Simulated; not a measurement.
Starting cell, NaTaO₃ (cubic perovskite):

```
NaTaO3
1.0
    7.82976     0.00000     0.00000
    0.00000     3.91488     0.00000
    0.00000     0.00000     3.91488
Na Ta O
2 2 6
Direct
  0.00000   0.00000   0.00000
  0.50000   0.00000   0.00000
  0.25000   0.50000   0.50000
  0.75000   0.50000   0.50000
  0.25000   0.00000   0.50000
  0.75000   0.00000   0.50000
  0.00000   0.50000   0.50000
  0.50000   0.50000   0.50000
  0.25000   0.50000   0.00000
  0.75000   0.50000   0.00000
```

A phonon eigenvector at X = (0.5, 0.0, 0.0) is frozen into this cell: atom i moves by Q times the vector below, so Q is the largest atomic displacement, in Å. The cell is held. It is one choice among 2 degenerate patterns. (q is in reciprocal vectors of the primitive cell; the cell shown is doubled to hold the pattern.)

```csv
atom,x,y,z
Ta3,0.000,0.000,-1.000
Ta4,0.000,0.000,1.000
O5,0.000,0.000,-0.863
O6,0.000,0.000,0.863
O9,0.000,0.000,-0.603
O10,0.000,0.000,0.603
```

Atoms not listed stay in place.

Method: LDA (plane waves to 420 eV, PAW, scalar-relativistic). k mesh 5×9×9 (Γ-centred), Fermi-Dirac smearing 0.05 eV. The energy includes the smearing's −TS. NaTaO3 is run without spin polarisation. NaTaO3 was relaxed with its symmetry unable to fall. Spin-orbit coupling is left out, though Ta is heavy. ΔE is measured from the undisplaced structure.

```
Q (Å)   ΔE (meV/cell)  −dE/dQ from forces (eV/Å)
------  -------------  -------------------------
-0.100           23.3                      0.494
-0.083           15.9                      0.397
-0.067           10.0                      0.309
-0.050            5.6                      0.226
-0.033            2.4                      0.148
-0.017            0.6                      0.073
0.000             0.0                      0.000
0.017             0.6                     -0.073
0.033             2.4                     -0.148
0.050             5.6                     -0.226
0.067            10.0                     -0.309
0.083            15.9                     -0.397
0.100            23.3                     -0.494
```

What the scan shows:

```
Item                                                                                                                  Value
-----------------------------------------------------------  --------------------------------------------------------------
Energy at Q = 0.100 Å                                                                                         23.3 meV/cell
Space group of the distorted cell                                                         Pmma (No. 51), lowered from Pm-3m
Symmetry of the curve                                                                         even: the same for both signs
Shape of the curve                                           a single well with its minimum at or next to zero displacement
Harmonic wavenumber from the curvature (finite differences)                                                         55 cm⁻¹
Wavenumber by perturbation theory (DFPT, on another k mesh)                                                         55 cm⁻¹
```

(A displaced cell: forces are minus the slopes of the energy, force constants its curvatures, and phonons follow from these.)
